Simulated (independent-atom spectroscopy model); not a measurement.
Electron backscattering and penetration of Sr₂Pd

Material: Sr₂Pd, density 4.619 g/cm³ (from a DFT-relaxed cell). Monte Carlo simulation with 6000 electron tracks, free-atom Dirac elastic cross sections and the Joy-Luo stopping power; no straggling, secondaries or channelling.

Beam tilt 30° from the normal.

```tsv
beam (keV)	backscatter coefficient	mean exit energy / beam energy	depth holding 99 % of tracks (nm)	median deposition depth (nm)	radius holding 90 % of exits (nm)
5	0.40	0.72	230	63	120
15	0.41	0.74	1300	360	710
50	0.42	0.75	9100	2700	5100
```

Run: 2.5 s of CPU time on 1 thread of Intel(R) Xeon(R) Processor @ 2.60GHz (shared host), peak memory 0.87 GiB.
